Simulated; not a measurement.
With PBE in a plane-wave PAW code, TaTe in the CsCl type structure (Pm-3m) relaxes to a = 3.419 Å. Against the elements it lies at 0.21 eV/atom, with no fitted shifts.

Electronic character: metallic (no gap). Gap from PBE with spin–orbit coupling: none (metallic).

The bulk modulus is 145 GPa.

The start of the workflow was typed in or built on a structure type; neither database checked (COD, Materials Project) lists it. Whether it is the stable phase at ambient conditions was not checked. The PBE relaxation kept the symmetry of its start; its stability against distortions is not shown here. No spin polarisation was allowed. Its formation energy is positive at this level, so the cell may be metastable or incomplete. With an odd number of electrons in the cell and no spin polarisation, the count alone makes it a metal. The references are the lowest solids computed at this level, not always the standard phases. Scalar-relativistic: spin–orbit coupling is off unless named, which matters more the heavier the elements.

Potentials: the earlier of the program's two PAW sets.
